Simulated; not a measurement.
Clean, relaxed (100) surface of GdMg3, space group Fm-3m (No. 225) (top face towards +c; held atoms: 1, 2, 3, 4):

```
CELL_PARAMETERS angstrom
5.20259 0.00000 0.00000
0.00000 5.20259 0.00000
0.00000 0.00000 22.51818
ATOMIC_POSITIONS crystal
Mg 0.50000 0.00000 0.37747
Mg 0.00000 0.50000 0.37747
Gd 0.50000 0.50000 0.45916
Mg 0.00000 0.00000 0.45916
Mg 0.00000 0.50000 0.54209
Mg 0.50000 0.00000 0.54209
Gd 0.00000 0.00000 0.62783
Mg 0.50000 0.50000 0.61783
```

Method: DFT PBE, scalar-relativistic, plane waves, PAW. Cutoff 420 eV; k points 6×6×1 on the computed 8-atom cell (Γ-centred); Gaussian smearing, width 0.10 eV; collinear spin with starting moments 0.0 0.0 7.8 0.0 0.0 0.0 7.8 0.0 μB. The cell repeats along c with a dipole correction in the vacuum.

With the adsorbate the run is spin-polarised, its anchoring atom started with 1 μB.

Na (atom) is adsorbed on the top face, one adsorbate per 27.1 Å², and relaxed from 2 starting sites (fractions of a and b). E_ads counts from the clean slab and the free adsorbate (spin-polarised where it has unpaired electrons); negative means bound. Heights count from the highest slab atom after relaxation. Δφ is the top face's. Δp counts per cell along +c. Bonded neighbours lie within 1.25 times the sum of covalent radii. With the adsorbate the cell is lengthened along c to keep the vacuum.

| start | ends at | E_ads (eV) | height (Å) | shortest contact | Δφ (eV) | Δp (e·Å) | cell moment (μB) |
| --- | --- | --- | --- | --- | --- | --- | --- |
| top (Gd) at (0.00, 0.00) | (0.00, 0.00), 1 bonded neighbour | -0.73 | 3.45 | Na–Gd 3.45 Å | -0.77 | +0.111 | 15.3 |
| bridge (Mg-Gd) at (0.75, 0.25) | (0.58, 0.42), 2 bonded neighbours | -1.22 | 2.59 | Na–Mg 3.05 Å | -0.80 | +0.117 | 15.0 |

The lowest end comes from the bridge (Mg-Gd) at (0.75, 0.25) start.

Each end is the local minimum or symmetric point that its start leads to. On a slab this thin, differences under about 0.1 eV aren't settled.

The state reached may not be the lowest one. Spin-orbit coupling is left out, which matters for the bands of heavy elements. Without a Hubbard U the f levels lie too near the Fermi level, so gaps, band edges and the localisation of f electrons are unreliable. The BiF3 structure is a prototype's; whether GdMg3 takes it wasn't checked.

For the lowest end the change of work function follows from the dipole (Helmholtz): Δφ = −(e/ε0)·Δp/A = −180.95 V·Å × (+0.117 e·Å) / 27.1 Å² = -0.78 eV, against -0.80 eV computed; strictly the dipole sets the difference between the two faces. The added dipole points out of the slab (positive end outward), which lowers the work function.

Wall-clock times, where recorded: PBE cell relaxation (4 atoms), 24 s; PBE relaxation (3 runs, 8 to 9 atoms), 1.7 to 7.9 min each. They ran on 4 threads of Intel Xeon at 2.7 GHz. Launch command: `dft run input.yaml --threads 4 --pin off --max-ram 10240MiB --backend cpu --events-out ev --progress --plain --runs-dir out`. Each time covers all that its run computed. The hosts were shared, and the program was a development build.
